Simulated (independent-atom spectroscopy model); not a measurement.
## X-ray reflectivity of La₂O₃ / GaN

Simulated: specular X-ray reflectivity by Parratt recursion with Névot-Croce roughness and Henke factors; no beam divergence or background; θ is the grazing angle of incidence, not 2θ. Photon energy 17479.3 eV; layers from the top.

```tsv
layer	density (g/cm³)	thickness (nm)	roughness of its top (nm)
La₂O₃	6.34	2.66	0.88
GaN	6.15	substrate	0.31
```

(θ (°), log₁₀ R): (0.100, -0.03), (0.150, -0.11), (0.200, -1.33), (0.250, -1.99), (0.300, -2.50), (0.350, -2.94), (0.400, -3.33), (0.450, -3.70), (0.500, -4.04), (0.550, -4.35), (0.600, -4.64), (0.650, -4.92), (0.700, -5.20), (0.750, -5.48), (0.800, -5.78), (0.850, -6.11), (0.900, -6.46), (0.950, -6.86), (1.000, -7.30), (1.050, -7.73), (1.100, -8.02), (1.150, -8.11), (1.200, -8.13), (1.250, -8.16), (1.300, -8.22), (1.350, -8.31), (1.400, -8.41), (1.450, -8.53), (1.500, -8.65), (1.550, -8.77), (1.600, -8.89)

The reflectivity stays below one half from 0.2° on. Away from its ends the grid shows no minima deeper than 0.02 in log₁₀ R, and log₁₀ R is -8.9 at 1.6°.
